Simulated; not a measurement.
BiClO:
```
CELL_PARAMETERS angstrom
      3.85091     0.00000     0.00000
      0.00000     3.85091     0.00000
      0.00000     0.00000     7.16764
ATOMIC_POSITIONS crystal
  Bi 0.00000 0.50000 0.82530
  Bi 0.50000 0.00000 0.17470
  Cl 0.50000 0.00000 0.64484
  Cl 0.00000 0.50000 0.35516
  O  0.00000 0.00000 0.00000
  O  0.50000 0.50000 0.00000
```

Relaxed with LDA.

Question: Decompose the optical modes at the zone centre into irreducible representations, and say which are infrared and Raman allowed.

Answer: Point group 4/mmm: Γ_opt = 2A1g + 2A2u + B1g + 3Eg + 2Eu. Infrared: A2u, Eu. Raman: A1g, B1g, Eg.

Question: Assign frequencies (DFPT, LDA in a plane-wave PAW code; without the LO–TO term).

Answer: Eg 76, Eu 101, A2u 133, A1g 150, Eg 156, A1g 198, Eu 302, B1g 403, Eg 453, A2u 476 cm⁻¹.

Subscripts of B labels follow the axes of the standard setting.

Space group P4/nmm. The first step of the workflow began from a Materials Project structure, measured or hypothetical; the Crystallography Open Database files this formula in space group No. 129, but the cells were not matched. Its standing as an ambient phase is unchecked. Symmetry was held in the LDA relaxation; phonons on a q-mesh show no instability. A crystal of weakly bound layers computed without a dispersion correction: the cell and the soft elastic constants depend strongly on that. Spin–orbit coupling is left out wherever it is not named.

Potentials: the later of the program's two PAW sets.
